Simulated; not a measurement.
Input file for the program:

Input:
```yaml
crystal:
  lattice:
    - [2.5852289665, -4.330816212, 0.0]
    - [2.5852289665, 4.330816212, 0.0]
    - [0.0, 0.0, 5.0512180069]
  atoms:
    - { symbol: In, position: [0.8437216942, 0.1562783058, 0.9151236154] }
    - { symbol: In, position: [0.3437216942, 0.6562783058, 0.5848763846] }
    - { symbol: In, position: [0.1562783058, 0.8437216942, 0.0848763846] }
    - { symbol: In, position: [0.6562783058, 0.3437216942, 0.4151236154] }
kpoints:
  mp_grid: { grid: [7, 7, 6] }
  band_path:
    path:
      - [[0.0, 0.0, 0.0], [-0.5, 0.5, 0.0], [-0.3390837576, 0.6609162424, 0.0]]  # Γ-Y-C_0
      - [[0.3390837576, 0.3390837576, 0.0], [0.0, 0.0, 0.0], [0.0, 0.0, 0.5], [0.3390837576, 0.3390837576, 0.5]]  # Σ_0-Γ-Z-A_0
      - [[-0.3390837576, 0.6609162424, 0.5], [-0.5, 0.5, 0.5], [-0.5, 0.5, 0.0]]  # E_0-T-Y
      - [[0.0, 0.0, 0.0], [0.0, 0.5, 0.0], [0.0, 0.5, 0.5], [0.0, 0.0, 0.5], [-0.5, 0.5, 0.5]]  # Γ-S-R-Z-T
    npoints: 6
basis: { xc_grid: 2 }
hamiltonian:
  xc: pbesol
  pseudopotentials: { paw: { folder: ./paw }, kind: paw_fr }
magnetization: { noncollinear: true, spin_orbit: true }
scf:
  n_extra_bands: 12
  convergence: { dr2_threshold: 0.0000000001 }
  occupations: { method: gaussian, width: 0.05 }
output: { eigenvalues: true }
```

Output (shortened):

```
Pseudopotentials: kind: paw_fr
Pseudopotential: In, paw, valence charge 13
Functional definition: PBEsol
non-collinear run that drives no moment, with spin-orbit …
Crystal: 4 atoms, lattice volume = 113.108 Å³
Basis set: ecut = 420 eV, 2191 PW (Γ), exchange–correlation on 72×72×72 points (8 copies of the dense FFT grid, shifted against one another)
Bands: 64, of which v1, the nominal top of the filled ones, is band 52 counted from 1 (51 counted from 0)
Symmetry: 8 space group operations + 8 with time reversal
k-points: 64 of 294
Projection manifold: j_resolved (fully-relativistic pseudo-atomic orbitals)
PAW frozen core: In, regenerated for the run's functional, and the local potential with it
Initial density: superposition of atomic densities (chi_scale 0.1, normalization cell)
Initial wavefunctions: pseudopotential atomic-orbital guess
Eigensolver: davidson
Functional: x = pbesol(κ = 0.804, μ = 0.12345679012345678), c = pbesol(β = 0.046)
SCF iter   1: F=—  HF=-22109.222058 eV  |F-HF|=—  |Δ(HF+E_count)|=         —  Δρ=1.95e-2  dr2=4.47e-1  dr2_m=0.00e0 (ungated)  ethr=3.10e-3  |M|=0.00e0 ∫|m|=0.00e0 μB  |m|>n=0.0e0 m-floor=0.0e0 τ_xc=0.0e0  β_m=0.30  ⟨swp⟩=6.5  Hψ=10126  notcnv=0  defer=28
all-band conjugate gradients solve this SCF's bands
preconditioner: auto → Resta (q_TF=auto, 2.397 Å⁻¹)
spin=Noncollinear: Resta preconditioning applied to the charge; magnetization (m_x, m_y, m_z) channels mix plain (no charge-response kernel on spin).
SCF iter   2: F=—  HF=-22109.124710 eV  |F-HF|=—  |Δ(HF+E_count)|=   9.73e-2  Δρ=1.42e-2  dr2=2.15e-1  dr2_m=0.00e0 (ungated)  ethr=8.59e-4  |M|=0.00e0 ∫|m|=0.00e0 μB  |m|>n=0.0e0 m-floor=0.0e0 τ_xc=0.0e0  β_m=0.58  ⟨swp⟩=2.0  Hψ=2557  notcnv=0  defer=370
SCF iter   3: F=—  HF=-22109.091493 eV  |F-HF|=—  |Δ(HF+E_count)|=   3.32e-2  Δρ=3.95e-3  dr2=1.23e-2  dr2_m=0.00e0 (ungated)  ethr=4.13e-4  |M|=0.00e0 ∫|m|=0.00e0 μB  |m|>n=0.0e0 m-floor=0.0e0 τ_xc=0.0e0  β_m=0.75  ⟨swp⟩=2.0  Hψ=3726  notcnv=0  defer=370
SCF iter   4: F=—  HF=-22109.091613 eV  |F-HF|=—  |Δ(HF+E_count)|=   1.20e-4  Δρ=4.43e-4  dr2=2.98e-4  dr2_m=0.00e0 (ungated)  ethr=2.37e-5  |M|=0.00e0 ∫|m|=0.00e0 μB  |m|>n=0.0e0 m-floor=0.0e0 τ_xc=0.0e0  β_m=0.88  ⟨swp⟩=2.0  Hψ=2241  notcnv=0  defer=370
SCF iter   5: F=—  HF=-22109.091671 eV  |F-HF|=—  |Δ(HF+E_count)|=   5.80e-5  Δρ=1.34e-4  dr2=4.02e-5  dr2_m=0.00e0 (ungated)  ethr=5.73e-7  |M|=0.00e0 ∫|m|=0.00e0 μB  |m|>n=0.0e0 m-floor=0.0e0 τ_xc=0.0e0  β_m=0.94  ⟨swp⟩=2.0  Hψ=3498  notcnv=0  defer=370
SCF iter   6: F=—  HF=-22109.091673 eV  |F-HF|=—  |Δ(HF+E_count)|=   2.01e-6  Δρ=2.93e-5  dr2=1.43e-6  dr2_m=0.00e0 (ungated)  ethr=7.74e-8  |M|=0.00e0 ∫|m|=0.00e0 μB  |m|>n=0.0e0 m-floor=0.0e0 τ_xc=0.0e0  β_m=0.97  ⟨swp⟩=2.8  Hψ=3520  notcnv=0  defer=370
SCF iter   7: F=—  HF=-22109.091662 eV  |F-HF|=—  |Δ(HF+E_count)|=   1.08e-5  Δρ=6.17e-6  dr2=4.78e-8  dr2_m=0.00e0 (ungated)  ethr=2.76e-9  |M|=0.00e0 ∫|m|=0.00e0 μB  |m|>n=0.0e0 m-floor=0.0e0 τ_xc=0.0e0  β_m=0.95  ⟨swp⟩=2.0  Hψ=2252  notcnv=0  defer=370
SCF iter   8: F=—  HF=-22109.091662 eV  |F-HF|=—  |Δ(HF+E_count)|=   2.11e-8  Δρ=1.05e-6  dr2=1.28e-9  dr2_m=0.00e0 (ungated)  ethr=9.18e-11  |M|=0.00e0 ∫|m|=0.00e0 μB  |m|>n=0.0e0 m-floor=0.0e0 τ_xc=0.0e0  β_m=0.97  ⟨swp⟩=2.9  Hψ=3562  notcnv=0  defer=370
SCF iter   9: F=-22109.091662 eV  HF=-22109.091662 eV  |F-HF|=1.82e-11  |Δ(HF+E_count)|=  9.82e-10  Δρ=1.95e-7  dr2=5.44e-11  dr2_m=0.00e0 (ungated)  ethr=1.00e-12  |M|=0.00e0 ∫|m|=0.00e0 μB  |m|>n=0.0e0 m-floor=0.0e0 τ_xc=0.0e0  ⟨swp⟩=9.0  Hψ=7286  notcnv=0
SCF 1 converged in 9 iterations: F = -22109.091662 eV  dr2 = 5.44e-11
NSCF: frozen V_eff on 70 k-points
SCF converged after 9 iterations
Magnetization: |M| = 0.0000 μB,  M = (+0.0000, +0.0000, +0.0000) μB
Absolute magnetization: 0.0000 μB (∫|m|)
  site 0: m = (+0.0000, +0.0000, +0.0000) μB, |m| = 0.0000 μB  (R = 1.17 Å)
  site 1: m = (+0.0000, +0.0000, +0.0000) μB, |m| = 0.0000 μB  (R = 1.17 Å)
  site 2: m = (+0.0000, +0.0000, +0.0000) μB, |m| = 0.0000 μB  (R = 1.17 Å)
  site 3: m = (+0.0000, +0.0000, +0.0000) μB, |m| = 0.0000 μB  (R = 1.17 Å)
Free energy (F): -22109.091662 eV
Harris-Foulkes:  -22109.091662 eV  (|F-HF|=1.82e-11)
Internal energy: -22109.090140 eV  (E = F + TS)
E sigma→0 (E₀):  -22109.090901 eV
Entropy (-TS):   -0.001522 eV (-0.381 meV/atom)
Fermi energy:    9.007189 eV
--- Per-component energies (eV) ---
  E_band       = -159.758221
  E_kinetic    = 872.362267
  E_local      = -4561.870318  (includes V_loc(G=0)·N_el)
  E_nonlocal   = 1312.327884
  E_hartree    = 1838.978501
  E_xc         = -569.250863
  E_vxc        = -361.330988  (∫ρ·V_xc dr)
  E_paw        = -16553.575166  (= ΣΔE_a)
  E_vpaw       = -1099.204896  (= ΣTr[D̂ρ^β])
  E_aug_tail   = 0.000514  (compensation charges beyond the density's cutoff)
  E_ewald      = -4449.018031
  E_core_change = 0.955072  (= ΣΔE_core)
  E_smearing   = -0.001522  (= −TS)
  E_closure    = 0.000000  (closes the sum)
  Σ components = -22109.091662   (vs F -22109.091662, Δ=0.00e0)
  [band-id]    e_kinetic+e_local+e_nonlocal+2·e_hartree+e_vxc+e_vpaw+e_augmentation_tail = -159.758535   (vs E_band -159.758221, Δ=-3.14e-4)
--- Band table (eV; the first three rows and the last of 64) ---
  k-point 0: bands = ["-6.1525", "-6.1525", "-6.1345", "-6.1345", "-6.1257", "-6.1257", "-6.1102", "-6.1102", "-6.0897", "-6.0897", "-6.0264", "-6.0264", "-6.0165", "-6.0165", "-5.9799", "-5.9799", "-5.3523", "-5.3523", "-5.3348", "-5.3348", "-5.3275", "-5.3275", "-5.2207", "-5.2207", "-5.2147", "-5.2147", "-5.1338", "-5.1338", "-5.1304", "-5.1304", "-5.0906", "-5.0906", "-5.0513", "-5.0513", "-5.0151", "-5.0151", "-5.0102", "-5.0102", "-4.8783", "-4.8783", "-0.3924", "-0.3924", "5.2910", "5.2910", "5.8646", "5.8646", "7.0119", "7.0119", "7.4907", "7.4907", "8.4105", "8.4105", "9.7196", "9.7196", "9.8421", "9.8421", "9.9715", "9.9715", "12.9703", "12.9703", "13.6399", "13.6399", "14.2480", "14.2480"]
  k-point 1: bands = ["-6.1529", "-6.1529", "-6.1297", "-6.1297", "-6.1272", "-6.1272", "-6.1041", "-6.1041", "-6.0909", "-6.0909", "-6.0368", "-6.0368", "-6.0120", "-6.0120", "-5.9882", "-5.9882", "-5.3605", "-5.3605", "-5.3408", "-5.3408", "-5.3001", "-5.3001", "-5.2345", "-5.2345", "-5.2189", "-5.2189", "-5.1426", "-5.1426", "-5.1108", "-5.1108", "-5.0978", "-5.0978", "-5.0435", "-5.0435", "-5.0205", "-5.0205", "-4.9923", "-4.9923", "-4.8873", "-4.8873", "-0.2166", "-0.2166", "3.8735", "3.8735", "7.1556", "7.1556", "7.2370", "7.2370", "7.6805", "7.6805", "8.5264", "8.5264", "9.5045", "9.5045", "9.9458", "9.9458", "10.3595", "10.3595", "12.0715", "12.0715", "12.8069", "12.8069", "13.4005", "13.4005"]
  k-point 2: bands = ["-6.1496", "-6.1496", "-6.1340", "-6.1340", "-6.1125", "-6.1125", "-6.0962", "-6.0962", "-6.0879", "-6.0879", "-6.0556", "-6.0556", "-6.0131", "-6.0131", "-6.0067", "-6.0067", "-5.3481", "-5.3481", "-5.3459", "-5.3459", "-5.2831", "-5.2831", "-5.2675", "-5.2675", "-5.2209", "-5.2209", "-5.1425", "-5.1425", "-5.1127", "-5.1127", "-5.0719", "-5.0719", "-5.0456", "-5.0456", "-4.9987", "-4.9987", "-4.9744", "-4.9744", "-4.9167", "-4.9167", "0.3111", "0.3111", "2.3905", "2.3905", "7.6160", "7.6160", "8.1736", "8.1736", "8.4448", "8.4448", "8.7982", "8.7982", "9.2465", "9.2465", "9.7276", "9.7276", "10.3077", "10.3077", "11.8783", "11.8783", "12.1061", "12.1061", "12.4895", "12.4895"]
  k-point 63: bands = ["-6.1540", "-6.1540", "-6.1540", "-6.1540", "-6.1054", "-6.1054", "-6.1054", "-6.1054", "-6.0661", "-6.0661", "-6.0661", "-6.0661", "-6.0264", "-6.0264", "-6.0264", "-6.0264", "-5.3281", "-5.3281", "-5.3281", "-5.3281", "-5.2553", "-5.2553", "-5.2553", "-5.2553", "-5.1760", "-5.1760", "-5.1760", "-5.1760", "-5.1134", "-5.1134", "-5.1134", "-5.1134", "-5.0329", "-5.0329", "-5.0329", "-5.0329", "-4.9279", "-4.9279", "-4.9279", "-4.9279", "2.3903", "2.3903", "2.3903", "2.3903", "4.6282", "4.6282", "4.6282", "4.6282", "7.9539", "7.9539", "7.9539", "7.9539", "8.1428", "8.1428", "8.1428", "8.1428", "14.1330", "14.1330", "14.1330", "14.1330", "15.5029", "15.5029", "15.5029", "15.5029"]
  band table: 64 of 64 bands, residual norms ≤ 1.0e-3 eV
```

Cost: roughly 80 core-seconds on shared cores.

Space group Cmce. The start of the workflow was typed in or built on a structure type; neither database checked (COD, Materials Project) lists it. It is not the phase usual at ambient conditions (space group No. 139). The cell was relaxed with PBEsol under the symmetry of its start; whether a distortion lowers the energy is not shown. Axis ratios of metals converge slowly with the k-mesh, so a and c are less sure than the volume.

Potentials: the earlier of the program's two PAW sets. The files were generated under PBE; for other functionals the program regenerates the frozen cores, and for LDA and PBEsol the local potential too.

The program is a plane-wave DFT code.
